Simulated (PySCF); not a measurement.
## C2H5F3Si (SMILES CC[Si](F)(F)F): values from several kinds of calculation

```csv
quantity,value,level,conditions
highest occupied level,-13.08 eV,"HF/def2-TZVP, PySCF",[1]
highest occupied level,-8.15 eV,"PBE/def2-TZVP, PySCF",[2]
highest occupied level,-8.46 eV,"r2SCAN/def2-TZVP, PySCF",[2]
orbital gap,16.46 eV,"HF/def2-TZVP, PySCF",[1]
orbital gap,7.96 eV,"PBE/def2-TZVP, PySCF",[2]
orbital gap,8.94 eV,"r2SCAN/def2-TZVP, PySCF",[2]
```

[1] gas phase, geometry PBE0-D3(BJ)/def2-SVP. [2] gas phase, geometry B3LYP-D3(BJ)/def2-SVP.

Read each number with its level of theory.
